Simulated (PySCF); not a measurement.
A molecule has these computed properties:

```
Property                                                                                                Value
-------------------------------------------------------------------------------------------------  ----------
mean static polarisability (PBE0/def2-TZVPD, PySCF; gas phase, geometry PBE0-D3(BJ)/def2-TZVP)     12.0 bohr³
mean static polarisability (M06-2X/def2-TZVPD, PySCF; gas phase, geometry B3LYP-D3(BJ)/def2-TZVP)  11.9 bohr³
highest occupied level (ωB97X/def2-TZVPD, PySCF; gas phase, geometry B3LYP-D3(BJ)/def2-TZVP)        -23.89 eV
mean static polarisability (PBE/def2-TZVPD, PySCF; gas phase, geometry PBE0-D3(BJ)/def2-TZVP)      12.5 bohr³
highest occupied level (M06-2X/def2-TZVPD, PySCF; gas phase, geometry B3LYP-D3(BJ)/def2-TZVP)       -23.32 eV
orbital gap (ωB97X/def2-TZVPD, PySCF; gas phase, geometry B3LYP-D3(BJ)/def2-TZVP)                    15.40 eV
highest occupied level (PBE0/def2-TZVPD, PySCF; gas phase, geometry PBE0-D3(BJ)/def2-TZVP)          -21.37 eV
orbital gap (PBE/def2-TZVPD, PySCF; gas phase, geometry PBE0-D3(BJ)/def2-TZVP)                        7.02 eV
orbital gap (M06-2X/def2-TZVPD, PySCF; gas phase, geometry B3LYP-D3(BJ)/def2-TZVP)                   13.48 eV
```

### Question
Which substance is it?
(A) C2H3Br (SMILES C=CBr)
(B) FGe (SMILES [F][Ge], charge +1)
(C) CHF2 (SMILES F[CH]F, neutral, multiplicity 2)
(D) CHF2 (SMILES F[CH]F, charge +1, multiplicity 1)

### Answer
D, CHF2 (SMILES F[CH]F, charge +1, multiplicity 1). The others differ: C2H3Br (SMILES C=CBr) has mean static polarisability 47.9 bohr³ (M06-2X/def2-TZVPD, PySCF; gas phase, geometry PBE0-D3(BJ)/def2-TZVP) and mean static polarisability 50.0 bohr³ (PBE/def2-TZVPD, PySCF); CHF2 (SMILES F[CH]F, multiplicity 2) has mean static polarisability 18.2 bohr³ (PBE/def2-TZVPD, PySCF) and mean static polarisability 16.5 bohr³ (M06-2X/def2-TZVPD, PySCF; gas phase, geometry PBE0-D3(BJ)/def2-TZVP); FGe (SMILES [F][Ge], charge +1) has mean static polarisability 20.1 bohr³ (M06-2X/def2-TZVPD, PySCF; gas phase, geometry PBE0-D3(BJ)/def2-TZVPD) and mean static polarisability 19.6 bohr³ (PBE0/def2-TZVPD, PySCF; gas phase, geometry PBE0-D3(BJ)/def2-TZVPD).
